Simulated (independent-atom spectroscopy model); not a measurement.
Simulated ion backscattering from a thin film (Rutherford cross sections with L'Ecuyer screening, mean atomic weights, no energy loss or resonances); ideal resolution, and atoms about as light as the ion give no peak. Conditions: 2.3 MeV ⁴He ions, scattering angle 170°.

Q: Which composition gives this spectrum?

```tsv
energy (keV)	relative intensity
1981	46.9
2128	100.0
```

In this model the signal per atom, relative to the largest, is 0.324 for the peak at 1981, 1.00 for the peak at 2128.

A. TlPd₃
B. Tl₉Pd₁₃
C. TlPd₂
D. Tl₂Pd

A: B. Assignments: 1981 Pd, 2128 Tl. Intensity over signal per atom gives Pd 46.9/0.324 ≈ 140, Tl 100.0/1.00 ≈ 100, in the ratio 13 : 9.
